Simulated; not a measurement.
Ba₂LaTaO₆ in space group C2/m (No. 12; Pearson symbol mS20) at seven volumes, r²SCAN (plane waves, PAW), shape and atoms relaxed at each. One row is withheld.

| V (Å³/atom) | P (GPa) | gap on the k-mesh (eV) |
|---|---|---|
| 14.731 | 14.97 | 4.25 |
| 15.217 | 9.20 | 4.23 |
| 15.703 | 4.25 | 4.20 |
| 16.188 | 0.00 | 4.15 |
| 16.674 | -3.62 | 4.08 |
| 17.160 | -6.71 | 4.01 |
| 17.645 | ? | ? |

Fit the shown pressures and predict the withheld one.

P = (3/2)B₀(x^(7/2) − x^(5/2))[1 + (3/4)(B′ − 4)(x − 1)] with x = (V₀/V)^(2/3). Least squares on the six rows gives V₀ = 16.190 Å³/atom, B₀ = 130 GPa, B′ = 4.15. At V = 17.645, x = 0.9442 and P = -9.36 GPa. The run itself gave -9.32 GPa.

Do the same for the gap.

A parabola in y = ln(V/V₀) gives E_g = 4.15 + (-1.9)y + (-9)y² eV; at y = 0.0861 that is 3.92 eV. The run gave 3.93 eV.

The workflow started from a Materials Project entry (that database holds measured and hypothetical structures alike); the Crystallography Open Database copy checked does not list it. Whether it is the stable phase at ambient conditions was not checked. The cell was relaxed with r²SCAN under the symmetry of its start; whether a distortion lowers the energy is not shown. No spin polarisation was allowed. Spin–orbit coupling is left out wherever it is not named.

Potentials: the later of the program's two PAW sets.
